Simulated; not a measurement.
A run. Input:

Input:
```yaml
crystal:
  lattice:
    - [-2.0736989476, 2.0736989476, 6.7621844985]
    - [2.0736989476, -2.0736989476, 6.7621844985]
    - [2.0736989476, 2.0736989476, -6.7621844985]
  atoms:
    - { symbol: Ba, position: [0.6363685668, 0.6363685668, 0.0] }
    - { symbol: Ba, position: [0.3614052454, 0.3614052454, 0.0] }
    - { symbol: Sc, position: [0.9871517864, 0.9871517864, 0.0] }
    - { symbol: O, position: [0.0061356235, 0.5061356235, 0.5] }
    - { symbol: O, position: [0.5061356235, 0.0061356235, 0.5] }
    - { symbol: O, position: [0.8377933575, 0.8377933575, 0.0] }
    - { symbol: F, position: [0.165019797, 0.165019797, 0.0] }
kpoints:
  mp_grid: { grid: [9, 9, 9] }
  band_path:
    path:
      - [[0.0, 0.0, 0.0], [0.0, 0.0, 0.5], [0.25, 0.25, 0.25], [0.0, 0.5, 0.0], [0.0, 0.0, 0.0], [0.5, 0.5, -0.5], [0.2735102578, 0.7264897422, -0.2735102578]]  # Γ-X-P-N-Γ-M-S
      - [[-0.2735102578, 0.2735102578, 0.2735102578], [0.0, 0.0, 0.0]]  # S_0-Γ
      - [[0.0, 0.0, 0.5], [-0.0470205156, 0.0470205156, 0.5]]  # X-R
      - [[0.5, 0.5, -0.0470205156], [0.5, 0.5, -0.5]]  # G-M
      - [VBM, CBM]
    npoints: 12
hamiltonian:
  xc: r2scan
  pseudopotentials: { kind: paw }
scf:
  n_extra_bands: 14
  convergence: { dr2_threshold: 0.0000000001 }
  occupations: { method: fixed }
checkpoint: { write: static.run }
output:
  forces: true
  stress: true
  eigenvalues: true
  cutoff_correction: 700 eV
  dos:
    e_range: [-15.0, 12.0]
    de: 0.05
    nscf_kmesh: { grid: [14, 14, 14] }
    projected: { site_lists: { cell: [Ba, F, O, Sc] } }
```

Output (shortened):

```
basis.fft_grid_basis auto: the FFT boxes are laid along the combinations [[1, 0, 1], [0, 1, 1], [0, 0, 1]] of the cell's own vectors, 4.147, 4.147 and 7.371 Å …
Pseudopotential: Ba, paw, valence charge 10
Pseudopotential: Sc, paw, valence charge 11
Pseudopotential: O, paw, valence charge 6
Pseudopotential: F, paw, valence charge 7
Functional definition: r2SCAN
Crystal: 7 atoms, lattice volume = 116.316 Å³
Basis set: ecut = 500 eV, 2961 PW (Γ), FFT grids on a1+a3, a2+a3, a3, exchange–correlation on 128×128×216 points (64 copies of the dense FFT grid, shifted against one another)
Bands: 42, of which v1, the nominal top of the filled ones, is band 28 counted from 1 (27 counted from 0)
Symmetry: 8 space group operations
Space group: I4mm (ITA 107), of the structure as read, at distance tolerance 4.9e-5 Å
k-points: 75 of 729 (time reversal used)
SCF iter   1: F=—  HF=-16598.939106 eV  |F-HF|=—  |Δ(HF+E_count)|=         —  Δρ=1.24e-2  dr2=2.24e-1  dr2_τ=2.36e-1  ethr=1.77e-3  ⟨swp⟩=5.0  Hψ=12521  notcnv=0  defer=853
preconditioner: auto → Resta (q_TF=auto, 2.415 Å⁻¹)
SCF iter   2: F=—  HF=-16599.152646 eV  |F-HF|=—  |Δ(HF+E_count)|=   2.14e-1  Δρ=5.86e-3  dr2=1.66e-2  dr2_τ=8.33e-3  ethr=4.01e-4  ⟨swp⟩=2.9  Hψ=5739  notcnv=0  defer=893
SCF iter   3: F=—  HF=-16599.150023 eV  |F-HF|=—  |Δ(HF+E_count)|=   2.62e-3  Δρ=2.36e-3  dr2=4.91e-3  dr2_τ=4.70e-4  ethr=2.97e-5  ⟨swp⟩=2.0  Hψ=4160  notcnv=0  defer=900
SCF iter   4: F=—  HF=-16599.148949 eV  |F-HF|=—  |Δ(HF+E_count)|=   1.07e-3  Δρ=7.97e-4  dr2=5.53e-4  dr2_τ=1.13e-4  ethr=8.77e-6  ⟨swp⟩=3.0  Hψ=4296  notcnv=0  defer=900
SCF iter   5: F=—  HF=-16599.148895 eV  |F-HF|=—  |Δ(HF+E_count)|=   5.39e-5  Δρ=2.65e-4  dr2=5.25e-5  dr2_τ=1.05e-5  ethr=9.87e-7  ⟨swp⟩=2.0  Hψ=4035  notcnv=0  defer=900
SCF iter   6: F=—  HF=-16599.148906 eV  |F-HF|=—  |Δ(HF+E_count)|=   1.08e-5  Δρ=8.06e-5  dr2=5.52e-6  dr2_τ=7.62e-7  ethr=9.37e-8  ⟨swp⟩=2.1  Hψ=4030  notcnv=0  defer=739
SCF iter   7: F=—  HF=-16599.148909 eV  |F-HF|=—  |Δ(HF+E_count)|=   3.37e-6  Δρ=3.98e-5  dr2=1.17e-6  dr2_τ=1.75e-7  ethr=9.86e-9  ⟨swp⟩=2.0  Hψ=4220  notcnv=0  defer=622
SCF iter   8: F=—  HF=-16599.148910 eV  |F-HF|=—  |Δ(HF+E_count)|=   7.60e-7  Δρ=7.30e-6  dr2=5.54e-8  dr2_τ=8.69e-9  ethr=2.09e-9  ⟨swp⟩=2.0  Hψ=4513  notcnv=0  defer=596
SCF iter  11: F=-16599.148910 eV  HF=-16599.148910 eV  |F-HF|=1.46e-11  |Δ(HF+E_count)|=  7.64e-11  Δρ=1.01e-7  dr2=8.59e-12  dr2_τ=1.56e-12  ethr=1.00e-12  ⟨swp⟩=14.6  Hψ=21300  notcnv=0
SCF 1 converged in 11 iterations: F = -16599.148910 eV  dr2 = 8.59e-12
NSCF: frozen V_eff on 30 k-points
NSCF: frozen V_eff on 30 k-points
NSCF: frozen V_eff on 30 k-points
NSCF: frozen V_eff on 1 k-points
NSCF: frozen V_eff on 9 k-points
NSCF: frozen V_eff on 9 k-points
NSCF: frozen V_eff on 12 k-points
NSCF: frozen V_eff on 12 k-points
NSCF: frozen V_eff on 6 k-points
NSCF: frozen V_eff on 6 k-points
NSCF: frozen V_eff on 125 k-points
NSCF: frozen V_eff on 244 k-points
SCF converged after 11 iterations
Free energy (F): -16599.148910 eV
Harris-Foulkes:  -16599.148910 eV  (|F-HF|=1.46e-11)
Internal energy: -16599.148910 eV  (E = F + TS)
E sigma→0 (E₀):  -16599.148910 eV
Estimated correction to a cutoff of 700 eV: -0.020819 eV
Fermi energy:    8.201809 eV
--- Per-component energies (eV) ---
  E_band       = -224.758820
  E_kinetic    = 1343.620579
  E_local      = -3293.898017  (includes V_loc(G=0)·N_el)
  E_nonlocal   = 404.013969
  E_hartree    = 1259.555146
  E_xc         = -722.029514
  E_vxc        = -881.815835  (∫ρ·V_xc dr)
  E_paw        = -12148.223957  (= ΣΔE_a)
  E_vpaw       = -369.236649  (= ΣTr[D̂ρ^β])
  E_aug_tail   = 0.004022  (compensation charges beyond the density's cutoff)
  E_vtau       = 53.442732  (kinetic-family band-sum trace: ∫τ·v_τ [+ j·A + Jᵃ·Aᵃ] dr)
  E_ewald      = -3441.966265
  E_core_change = -0.224874  (= ΣΔE_core)
  E_smearing   =  0.000000  (= −TS)
  E_closure    = 0.000000  (closes the sum)
  Σ components = -16599.148910   (vs F -16599.148910, Δ=0.00e0)
  [band-id]    e_kinetic+e_local+e_nonlocal+2·e_hartree+e_vxc+e_vpaw+e_augmentation_tail+e_vtau = -224.758906   (vs E_band -224.758820, Δ=-8.61e-5)
--- Forces (eV/Å), atoms counted from 1 ---
  atom   1  Ba     0.00000000     0.00000000    -0.00066834
  atom   2  Ba     0.00000000     0.00000000    -0.00282913
  atom   3  Sc     0.00000000     0.00000000     0.00628425
  atom   4  O      0.00000000     0.00000000     0.00085584
  atom   5  O      0.00000000     0.00000000     0.00085584
  atom   6  O      0.00000000     0.00000000    -0.00229161
  atom   7  F      0.00000000     0.00000000    -0.00268015
  max |Σ_I F_I| component: 4.73e-4 eV/Å
--- Stress (GPa, compression-positive) ---
       -0.008331       0.000000       0.000000
        0.000000      -0.008331       0.000000
        0.000000       0.000000       0.000862
  P = ⅓ Tr σ = -0.0053 GPa (-0.053 kbar)
--- Band table (eV; the first three rows and the last of 75) ---
  k-point 0: bands = ["-40.4444", "-18.3411", "-18.1504", "-18.1504", "-18.0201", "-17.7591", "-15.3445", "-8.9260", "-8.3550", "-7.8426", "-2.7090", "-2.6940", "-2.6940", "-2.5653", "-2.5653", "-2.2728", "3.8864", "4.3169", "4.3169", "6.4288", "6.4288", …
  k-point 1: bands = ["-40.4439", "-18.3302", "-18.2057", "-18.1678", "-17.9569", "-17.7622", "-15.3596", "-8.8427", "-8.3326", "-7.8759", "-2.8513", "-2.7496", "-2.5937", "-2.5834", "-2.4885", "-2.2700", "3.8697", "4.1420", "4.3186", "6.2679", "6.4339", …
  k-point 2: bands = ["-40.4426", "-18.3087", "-18.2671", "-18.2114", "-17.8764", "-17.7675", "-15.3887", "-8.6269", "-8.2758", "-7.9215", "-3.0187", "-2.9193", "-2.5950", "-2.5807", "-2.4342", "-2.2762", "3.8784", "3.8923", "4.3356", "6.0373", "6.3460", …
  k-point 74: bands = ["-40.4442", "-18.3675", "-18.1845", "-18.1499", "-17.8842", "-17.8331", "-15.3573", "-8.8927", "-8.3418", "-7.8330", "-2.7868", "-2.7699", "-2.7463", "-2.4977", "-2.4554", "-2.2982", "4.0073", "4.2491", "4.2635", "6.2844", "6.3652", …
```

Cost: very roughly 8 core-minutes on shared cores.

The first step of the workflow began from a Materials Project structure, measured or hypothetical; the Crystallography Open Database copy checked does not list it. Whether it is the stable phase at ambient conditions was not checked. The r²SCAN relaxation kept the symmetry of its start; its stability against distortions is not shown here. No spin polarisation was allowed. Scalar-relativistic: spin–orbit coupling is off unless named, which matters more the heavier the elements.

Potentials: the later of the program's two PAW sets.

The program is a plane-wave DFT code.
